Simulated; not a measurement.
hypothetical TaGe₂ (fluorite)

```xyz
3
Lattice="0.0000 3.1151 3.1151 3.1151 0.0000 3.1151 3.1151 3.1151 0.0000" Properties=species:S:1:pos:R:3 pbc="T T T"
Ta     0.0000     0.0000     0.0000
Ge     1.5575     1.5575     1.5575
Ge     4.6726     4.6726     4.6726
```

In this cell atom 1 (Ta, nearest neighbour Ge at 2.698 Å; its periodic images, 4.4 Å or more away, move with it) is moved by s along Cartesian [110], unit vector (0.707, 0.707, 0.000); all other atoms and the cell stay fixed.

Level of theory: r2SCAN (plane waves to 500 eV, PAW, scalar-relativistic). k mesh 10×10×10 (Γ-centred), Fermi-Dirac smearing 0.05 eV. The energy includes the smearing's −TS. With partly filled bands, energies and forces of such displacements shift with the k mesh and the smearing. Spin-orbit coupling is left out, though Ta is heavy. TaGe2 is run without spin polarisation. TaGe2 was placed on the fluorite prototype; in this space group it isn't among the measured cells at hand, so it is a hypothetical phase, unless it forms under other conditions. TaGe2 was relaxed with its symmetry unable to fall. The zero of ΔE is the undisplaced structure. The last digit holds for this mesh only.

```json
[
 {"s (Å)": "-0.540", "ΔE (meV/cell)": "1101.0"},
 {"s (Å)": "-0.432", "ΔE (meV/cell)": "withheld"},
 {"s (Å)": "-0.324", "ΔE (meV/cell)": "326.8"},
 {"s (Å)": "-0.216", "ΔE (meV/cell)": "139.8"},
 {"s (Å)": "-0.108", "ΔE (meV/cell)": "34.4"},
 {"s (Å)": "0.000", "ΔE (meV/cell)": "0.0"},
 {"s (Å)": "0.108", "ΔE (meV/cell)": "34.4"},
 {"s (Å)": "0.216", "ΔE (meV/cell)": "139.8"},
 {"s (Å)": "0.324", "ΔE (meV/cell)": "326.8"},
 {"s (Å)": "0.432", "ΔE (meV/cell)": "withheld"},
 {"s (Å)": "0.540", "ΔE (meV/cell)": "1101.0"}
]
```

Q: Fit an even polynomial form (powers 2, 4, 6) to the given rows and predict ΔE at s = 0.432.

A: Least squares on the 9 given rows: ΔE = (2934)·s² + (1035)·s⁴ + (6343)·s⁶, in meV/cell with s in Å; root-mean-square residual 0.08 meV/cell. At 0.432 the fit gives 624.8 meV/cell; the calculation gives 627.9 meV/cell, so the interpolation is off by -3.1 (-0.5 %). The quadratic term alone would give 547.6 meV/cell.

(For displaced atoms, the force is minus the slope of the energy, and its curvature is a force constant, which sets phonon frequencies.)
